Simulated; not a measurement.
A starting guess for GeSb2Te4:

```xyz
7
Lattice="2.1350 1.2326 13.9000 -2.1350 1.2326 13.9000 0.0000 -2.4653 13.9000" Properties=species:S:1:pos:R:3 pbc="T T T"
Ge     0.0000     0.0000     0.0000
Sb     0.0000     0.0000    17.8184
Sb     0.0000     0.0000    23.8816
Te     0.0000     0.0000     5.5336
Te     0.0000     0.0000    36.1664
Te     0.0000     0.0000    12.0847
Te     0.0000     0.0000    29.6153
```

What pressure and largest force component does r²SCAN+D4 (plane waves, PAW) find here?

-0.2 GPa and 0.82 eV/Å.

Cell and atoms are relaxed under the start's symmetry. What changes?

The volume shrinks by 0.5 % and the energy changes by -22 meV/atom; space group R-3m. Structure at the end of this first relaxation, on a coarse k-mesh:
```xyz
7
Lattice="2.1300 1.2297 13.8977 -2.1300 1.2297 13.8977 0.0000 -2.4595 13.8977" Properties=species:S:1:pos:R:3 pbc="T T T"
Ge     0.0000     0.0000     0.0000
Sb     0.0000     0.0000    17.5862
Sb     0.0000     0.0000    24.1070
Te     0.0000     0.0000     5.3870
Te     0.0000     0.0000    36.3062
Te     0.0000     0.0000    12.2176
Te     0.0000     0.0000    29.4756
```

The cell was relaxed with r²SCAN+D4 under the symmetry of its start. Spin–orbit coupling is left out wherever it is not named.

Potentials: the later of the program's two PAW sets.
